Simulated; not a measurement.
The relaxed structure here is a generated cell of Hf: the first start was made by placing the elements on the sites of a structure type, and the end was not matched to a known phase here, so it may be hypothetical. Known forms of Hf include space group No. 194.

The end point of a relaxation of Hf. Method: PBEsol (plane waves to 420 eV, PAW, scalar-relativistic).

```
CELL_PARAMETERS angstrom
      2.94718     0.00000     0.00000
     -1.47359     2.55233     0.00000
      0.00000     0.00000     2.96108
ATOMIC_POSITIONS crystal
  Hf 0.00000 0.00000 0.00000
```

Problem. Determine the symmetry and give the standard cell with its independent sites.

Solution. Space group P6/mmm (No. 191); a = 2.9472 Å, b = 2.9472 Å, c = 2.9611 Å, α = 90.00°, β = 90.00°, γ = 120.00°

```json
[
 {"atom": "Hf", "site": "1a", "symmetry": "6/mmm", "x": "0.0000", "y": "0.0000", "z": "0.0000"}
]
```

This is the AFLOW prototype A_hP1_191_a (A_f, as in Sn).

Problem. Give the shortest distances between elements (the closest pairs, up to four, under 3.6 Å).

Solution. Hf–Hf 2.95 Å.

The volume per atom is 22.27 Å³ and the density is 13.31 g/cm³. The band gap is no gap (metallic). The density of states at the Fermi level is about 0.54 states/eV/atom (0.05 eV Fermi–Dirac broadening, 18×18×16 k-mesh).

No spin polarisation in the result.

The run could not lose the symmetry of its start, so the end can be a saddle point.

It was reached from a disturbed copy of a I4₁/amd (No. 141) cell (AFLOW prototype A_tI4_141_a (A5, as in Sn)), against which it lies -0.19 eV/atom.
